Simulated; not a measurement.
## Ti started in the widest void in diamond Si, 65 atoms, charge 0

All numbers below come from an electronic-structure code, DFT, PBEsol, PAW, plane waves.

Command:

```sh
dft run in.yaml --threads 4 --pin off --max-ram 42750MiB --runs-dir r --events-out ev --progress --plain --backend cuda --devices 0, --max-vram 37GiB
```

The input less its lattice and atoms:

```yaml
crystal:
  symmetry: { detect: false }
kpoints:
  mp_grid: { grid: [1, 1, 1], shift: [0.25, 0.25, 0.25] }
hamiltonian:
  xc: pbesol
scf:
  occupations: { method: fermi_dirac, width: 0.01 }
relax:
  f_tol: 0.03
  max_steps: 80
  escape_saddle: false
  adjacent_minimum: "off"
output:
  forces: true
  eigenvalues: true
  populations: true
```

Start:

```xyz
65
Lattice="10.8656 0.0000 0.0000 0.0000 10.8656 0.0000 0.0000 0.0000 10.8656" Properties=species:S:1:pos:R:3 pbc="T T T"
Si    0.0189   10.8256    0.0347
Si    0.0071   10.8513    5.4258
Si   10.8535    5.4208   10.8530
Si   10.8252    5.3933    5.4522
Si    5.4382    0.0092   10.8491
Si    5.4313   10.8383    5.4328
Si    5.4568    5.4544   10.8519
Si    5.4428    5.4324    5.4552
Si    1.3989    1.3628    1.3455
Si    1.3630    1.3726    6.7671
Si    1.3335    6.7552    1.3293
Si    1.3536    6.7857    6.7825
Si    6.8047    1.3259    1.3489
Si    6.7528    1.3796    6.7892
Si    6.7981    6.7698    1.4068
Si    6.7940    6.7892    6.7634
Si    2.7429    2.7359    0.0287
Si    2.6710    2.7212    5.4198
Si    2.7140    8.1470    0.0338
Si    2.7253    8.1928    5.4113
Si    8.1189    2.7103    0.0007
Si    8.1331    2.6857    5.4574
Si    8.1592    8.1545   10.8623
Si    8.1776    8.1436    5.4233
Si    4.0608    4.0833    1.3520
Si    4.0844    4.0936    6.8019
Si    4.0781    9.5159    1.3327
Si    4.0713    9.5049    6.7813
Si    9.5275    4.0970    1.3635
Si    9.5144    4.0671    6.7605
Si    9.4807    9.5083    1.3317
Si    9.5083    9.4945    6.7524
Si    2.7204   10.8497    2.7136
Si    2.6894    0.0168    8.1513
Si    2.7228    5.4521    2.7409
Si    2.6940    5.4398    8.1696
Si    8.1162    0.0147    2.7201
Si    8.1339   10.8636    8.1530
Si    8.1452    5.4410    2.7408
Si    8.1649    5.4755    8.1222
Si    4.0928    1.3610    4.0639
Si    4.0926    1.3415    9.5186
Si    4.0869    6.7954    4.1064
Si    4.0668    6.7549    9.4973
Si    9.5094    1.3963    4.0901
Si    9.5286    1.3304    9.5266
Si    9.4988    6.8115    4.0541
Si    9.5156    6.7844    9.4865
Si    0.0036    2.6664    2.7209
Si   10.8424    2.6995    8.1441
Si    0.0440    8.1610    2.7147
Si    0.0132    8.1458    8.1311
Si    5.4270    2.7106    2.6714
Si    5.4151    2.7311    8.1440
Si    5.4489    8.1828    2.6835
Si    5.4204    8.1632    8.1288
Si    1.3517    4.0627    4.1035
Si    1.3926    4.1092    9.5271
Si    1.3535    9.4943    4.0789
Si    1.3483    9.5157    9.4580
Si    6.7890    4.1107    4.0932
Si    6.7722    4.0376    9.5157
Si    6.7724    9.4943    4.0666
Si    6.7927    9.5324    9.5111
Ti    4.0441    4.1082    4.0767
```

Steps:

```json
{"step": "start", "energy less the first (eV)": "0.000", "largest force component (eV/Å)": "1.352"}
{"step": "1", "energy less the first (eV)": "-0.861", "largest force component (eV/Å)": "0.446"}
{"step": "2", "energy less the first (eV)": "-0.970", "largest force component (eV/Å)": "0.117"}
{"step": "3", "energy less the first (eV)": "-0.975", "largest force component (eV/Å)": "0.099"}
{"step": "4", "energy less the first (eV)": "-0.979", "largest force component (eV/Å)": "0.019"}
```

A structure on the way, about -0.97 eV from the start:

```
Si Ti
1.0
    10.86558    0.00000    0.00000
     0.00000   10.86558    0.00000
     0.00000    0.00000   10.86558
Si Ti
64 1
Direct
  0.00031 0.00115 0.00038
  0.99674 0.99700 0.49662
  0.99687 0.49631 0.99684
  0.99983 0.50226 0.50123
  0.49691 0.99678 0.99671
  0.49927 0.00354 0.49917
  0.50060 0.50125 0.00092
  0.50151 0.50310 0.50250
  0.12558 0.12590 0.12550
  0.12102 0.11651 0.62738
  0.12119 0.62411 0.11986
  0.12467 0.62709 0.62642
  0.62969 0.11610 0.11889
  0.62535 0.12648 0.62535
  0.62604 0.62671 0.12501
  0.62738 0.62664 0.62698
  0.24986 0.25059 0.00022
  0.24034 0.24853 0.51026
  0.25064 0.74941 0.00057
  0.24895 0.75072 0.50128
  0.75003 0.24972 0.99899
  0.74967 0.25027 0.49995
  0.75024 0.75004 0.99939
  0.74909 0.75036 0.49818
  0.37853 0.37414 0.12406
  0.37316 0.37454 0.63002
  0.37483 0.87516 0.12642
  0.37578 0.87618 0.62392
  0.87367 0.37492 0.12540
  0.87584 0.37561 0.62441
  0.87729 0.87369 0.12454
  0.87348 0.87431 0.62516
  0.25089 0.00218 0.25121
  0.25107 0.99761 0.75169
  0.24523 0.50695 0.24788
  0.24862 0.50126 0.75015
  0.75200 0.99709 0.25068
  0.74943 0.00038 0.74930
  0.74950 0.50071 0.24908
  0.74987 0.49743 0.75035
  0.37646 0.13110 0.37403
  0.37504 0.12650 0.87466
  0.37471 0.63197 0.37450
  0.37541 0.62536 0.87529
  0.87439 0.12624 0.37472
  0.87582 0.12543 0.87404
  0.87538 0.62550 0.37487
  0.87407 0.62518 0.87395
  0.99948 0.25009 0.24909
  0.00080 0.24984 0.74815
  0.00156 0.74861 0.24993
  0.99923 0.75061 0.75032
  0.51229 0.24576 0.23989
  0.50040 0.25019 0.75002
  0.50116 0.75087 0.24908
  0.49886 0.74992 0.74883
  0.12068 0.37513 0.37808
  0.12534 0.37472 0.87390
  0.12610 0.87477 0.37492
  0.12447 0.87440 0.87703
  0.62830 0.37380 0.37290
  0.62416 0.37554 0.87619
  0.62374 0.87627 0.37575
  0.62536 0.87393 0.87346
  0.37547 0.37392 0.37495
```

End:

```
Si Ti
1.0
    10.86558    0.00000    0.00000
     0.00000   10.86558    0.00000
     0.00000    0.00000   10.86558
Si Ti
64 1
Cartesian
  0.0027 0.0160 0.0042
  10.8283 10.8329 5.3959
  10.8274 5.3914 10.8297
  10.8569 5.4652 5.4513
  5.3977 10.8302 10.8284
  5.4236 0.0456 5.4236
  5.4401 5.4534 0.0076
  5.4333 5.4699 5.4541
  1.3664 1.3710 1.3643
  1.3236 1.2540 6.8172
  1.3218 6.7713 1.3026
  1.3562 6.8162 6.8084
  6.8532 1.2430 1.2936
  6.7951 1.3799 6.7949
  6.8032 6.8120 1.3591
  6.8150 6.7971 6.8089
  2.7145 2.7277 0.0036
  2.5961 2.7147 5.5529
  2.7214 8.1422 0.0094
  2.7037 8.1634 5.4487
  8.1464 2.7113 10.8556
  8.1431 2.7250 5.4279
  8.1522 8.1504 10.8567
  8.1355 8.1520 5.4173
  4.1297 4.0588 1.3440
  4.0511 4.0692 6.8509
  4.0728 9.5094 1.3745
  4.0897 9.5170 6.7785
  9.4921 4.0713 1.3617
  9.5186 4.0789 6.7844
  9.5383 9.4883 1.3509
  9.4916 9.4989 6.7933
  2.7311 0.0307 2.7324
  2.7340 10.8309 8.1717
  2.6633 5.4966 2.6995
  2.7005 5.4482 8.1548
  8.1782 10.8215 2.7302
  8.1441 0.0053 8.1407
  8.1442 5.4404 2.7053
  8.1486 5.3973 8.1546
  4.0949 1.4408 4.0604
  4.0725 1.3766 9.5046
  4.0651 6.8769 4.0654
  4.0785 6.8006 9.5093
  9.5000 1.3743 4.0705
  9.5160 1.3654 9.4952
  9.5087 6.8014 4.0736
  9.4949 6.7918 9.4943
  10.8613 2.7187 2.7069
  0.0134 2.7098 8.1244
  0.0230 8.1283 2.7139
  10.8567 8.1546 8.1545
  5.5783 2.6718 2.5846
  5.4357 2.7207 8.1519
  5.4475 8.1615 2.7065
  5.4271 8.1453 8.1338
  1.2975 4.0780 4.1207
  1.3582 4.0723 9.4943
  1.3694 9.5072 4.0717
  1.3496 9.5004 9.5320
  6.8201 4.0617 4.0429
  6.7788 4.0810 9.5237
  6.7743 9.5197 4.0882
  6.7957 9.4981 9.4895
  4.0778 4.0552 4.0690
```

The calculation finished and met its thresholds.

Time: 18 s of wall time on one NVIDIA H100 with 4 processor threads, on a host shared with other runs; peak host memory 1.5 GiB.

Task: How much energy did the relaxation gain, and which atom moved most?

Result: 0.98 eV in 4 steps, from a start with small random displacements (neighbours that lie too close to an added atom are first pushed off); atom 53 (Si) moved 0.18 Å, the median atom 0.04 Å (drift of the whole cell removed).
